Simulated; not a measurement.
Spin spirals in GdCoC2 (Amm2)

The geometry is a structure from the Materials Project, held fixed and not relaxed.

Functional, mesh and filling: PBE, 8×8×8 k mesh, Fermi–Dirac smearing of 0.05 eV. PAW means the program on its default frozen-core files. Site moments are integrated in spheres about the atoms.

Input of the first run:

```yaml
crystal:
  lattice:
    - [3.64299258, 0.0, 0.0]
    - [0.0, 2.241891455, 3.00195004]
    - [0.0, -2.241891455, 3.00195004]
  atoms:
    - { symbol: Gd, position: [0.0, 0.00388472, 0.00388472], spin: 6.9, spin_axis: [-1.0, 0.0, 0.0] }
    - { symbol: Co, position: [0.5, 0.38828412, 0.38828412] }
    - { symbol: C, position: [0.5, 0.84968538, 0.54313322] }
    - { symbol: C, position: [0.5, 0.54313322, 0.84968538] }
magnetization:
  noncollinear: true
  spin_spiral: { q: [0.0, 0.0, 0.0] }
kpoints:
  mp_grid: { grid: [8, 8, 8] }
scf:
  occupations: { method: fermi_dirac, width: 0.05 }
hamiltonian:
  xc: pbe
  pseudopotentials: { kind: paw }
output:
  eigenvalues: false
```

Command: `dft run input.yaml --threads 2 --pin off --max-ram 6144MiB --backend cpu --events-out ev --progress --plain --runs-dir out`

The input for «spiral at 0.25 of the way from Γ to Z» by PAW differs from it in these lines, output keys apart:

```diff
-  spin_spiral: { q: [0.0, 0.0, 0.0] }
+  spin_spiral: { q: [0.125, 0.0, 0.0] }
-  mp_grid: { grid: [8, 8, 8] }
+  mp_grid: { grid: [8, 8, 8], shift: [0.5, 0.0, 0.0] }
```

Flat spirals without spin–orbit coupling: moments start in the xy plane and turn about z by q·R from cell to cell, and their directions inside a cell are free. q runs from Γ to Z = (0.500, 0.000, 0.000) in reciprocal cell vectors. Energies count from each method's run at q = 0. Each q is a vector of the k mesh, and the mesh is shifted by q/2 where needed, so that both spin components are sampled on the same points as at q = 0. In the program a GGA is taken by the program's default for non-collinear spins.

Problem. Where along the line is the energy lowest?

Solution. q = 0 is the lowest point, but the next lies within 4.0 meV per cell, which this mesh may not resolve.
| fraction of Γ–Z | |q| (1/Å) | ΔF PAW (meV/cell) | largest moment, PAW (μB) |
| --- | --- | --- | --- |
| 0.000 | 0.000 | 0.0 | 6.86 |
| 0.250 | 0.216 | +0.3 | 6.86 |
| 0.500 | 0.431 | +1.8 | 6.86 |
| 0.750 | 0.647 | +3.6 | 6.86 |
| 1.000 | 0.862 | +4.3 | 6.85 |

Problem. A further pair of PAW runs: spiral at 0.25 of the way from Γ to Z, locally collinear functional, against the same at q = 0. What is the energy difference?

Solution. +0.5 meV/cell, with a largest moment of 6.86 μB.

Without U a semilocal functional puts the f levels too near the Fermi level, which can change moments and the order of magnetic states; site and cell moments are spin moments. Spin–orbit coupling is left out although heavy atoms are present. With open f shells a run can end in a state that isn't the lowest. 

Time and hardware: 7 timed runs behind this (inputs of 4 atoms) took 96 s to 3.2 min of wall time each (median 2.8 min), on 2 threads of Arm Neoverse V2. The hosts were shared with other jobs. The program was a development build.
